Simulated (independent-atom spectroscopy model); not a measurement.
# X-ray reflectivity of HfO₂ / Au / Si

Calculated: specular X-ray reflectivity by Parratt recursion with Névot-Croce roughness and Henke factors; no beam divergence or background; θ is the grazing angle of incidence, not 2θ. Photon energy 10000 eV; layers from the top.

| layer | density (g/cm³) | thickness (nm) | roughness of its top (nm) |
| --- | --- | --- | --- |
| HfO₂ | 9.36 | 5.38 | 0.63 |
| Au | 19.12 | 2.67 | 0.89 |
| Si | 2.33 | substrate | 0.15 |

```tsv
θ (°)	log₁₀ R
0.1	-0.04
0.15	-0.06
0.2	-0.10
0.25	-0.15
0.3	-0.24
0.35	-0.39
0.4	-0.64
0.45	-1.03
0.5	-1.53
0.55	-1.73
0.6	-1.61
0.65	-1.54
0.7	-1.57
0.75	-1.69
0.8	-1.89
0.85	-2.18
0.9	-2.53
0.95	-2.84
1	-2.92
1.05	-2.84
1.1	-2.81
1.15	-2.86
1.2	-2.99
1.25	-3.20
1.3	-3.45
1.35	-3.65
1.4	-3.67
1.45	-3.59
1.5	-3.53
1.55	-3.53
1.6	-3.59
1.65	-3.69
1.7	-3.81
1.75	-3.93
1.8	-3.99
1.85	-4.01
1.9	-4.02
1.95	-4.03
2	-4.07
2.05	-4.13
```

The reflectivity stays below one half from 0.35° on. Away from its ends the grid shows 3 minima deeper than 0.02 in log₁₀ R, and log₁₀ R is -4.1 at 2.05°.
